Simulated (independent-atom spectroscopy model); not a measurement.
**HfAl₆Fe₆: ion backscattering**

Material: HfAl₆Fe₆, density 6.363 g/cm³ (from a DFT-relaxed cell). Calculated for a thin film: kinematic factor at the mean atomic weight, Rutherford cross section in the laboratory frame with L'Ecuyer screening, area = atoms × cross section. Energy loss, isotope splitting and nuclear resonances are left out, resolution is ideal, and atoms about as light as the ion give no peak.

Conditions: 2.3 MeV ⁴He ions, scattering angle 170°.

```csv
energy (keV),assignment,relative intensity,kinematic factor,cross section (b/sr)
1271,Al,19.0,0.5525,0.161
1730,Fe,78.3,0.7520,0.663
2104,Hf,100.0,0.9148,5.09
```

Q: How do the shares of the listed intensity compare with the atomic fractions?

A: Hf: 50.7 % of the intensity, 7.7 % of the atoms; Fe: 39.7 % of the intensity, 46.2 % of the atoms; Al: 9.6 % of the intensity, 46.2 % of the atoms. The Rutherford cross section grows roughly as Z².
